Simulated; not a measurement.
## AcS (WC-type structure)

Level of theory: DFT, PBEsol, scalar-relativistic, no spin polarisation; plane waves to 600 eV with PAW datasets, Γ-centred 10×10×8 mesh, 0.05 eV Gaussian smearing. The datasets are the program's generated set soft_2.

```cif
data_structure
_symmetry_space_group_name_H-M 'P-6m2'
_symmetry_Int_Tables_number 187
_cell_length_a 4.0353
_cell_length_b 4.0353
_cell_length_c 3.9309
_cell_angle_alpha 90.000
_cell_angle_beta 90.000
_cell_angle_gamma 120.000
_cell_volume 55.43
loop_
_atom_site_label
_atom_site_type_symbol
_atom_site_symmetry_multiplicity
_atom_site_Wyckoff_symbol
_atom_site_fract_x
_atom_site_fract_y
_atom_site_fract_z
_atom_site_occupancy
Ac1 Ac 1 a 0.00000 0.00000 0.00000 1
S1 S 1 f 0.66667 0.33333 0.50000 1
```

This is a trial structure made by placing the elements on a prototype's sites, so it needn't be the stable form.

The cell above was scaled in volume, and shape and atoms were relaxed at each volume within its symmetry. Energies are counted from the cell above.

```tsv
V (Å³/atom)	ΔE (meV/atom)	P (GPa)
26.61	10.2	3.0
27.16	2.5	1.5
27.72	0.0	0.0
28.27	?	?
28.83	8.6	-2.4
```

Task: Fill in the withheld row.

Result: ΔE (meV/atom): 2.2, P (GPa): -1.3.

Task: What do the points give for the equilibrium volume, the bulk modulus and its pressure derivative (third-order Birch–Murnaghan)?

Result: V0 = 27.73 Å³/atom, B0 = 67 GPa, B0′ = 4.1.

B0·V0 = 67.4 GPa × 27.73 Å³ = 11.67 eV/atom sets the scale: near the minimum ΔE ≈ ½ B0 V0 x², with x = V/V0 − 1, and a pressure of 0.7 GPa squeezes the volume by about 1 %. At the ends of the curve: x = −4.0 % predicts 9.5 meV/atom and the run gives 10.2; x = +4.0 % predicts 9.1 meV/atom and the run gives 8.6. Compression costs more and expansion less than the parabola says, since the crystal stiffens as it shrinks; B0′ measures that.

These numbers lack spin–orbit coupling. The cell is a metal with an odd number of electrons, and spin polarisation wasn't tried.

Wall times with 2 atoms in the input, where recorded: PBEsol fixed-volume relaxation (4 runs), 14 to 17 s each; PBEsol single point, 17 s. They ran on 4 threads (processor not recorded). This isn't a like-for-like benchmark. The program was a development build.
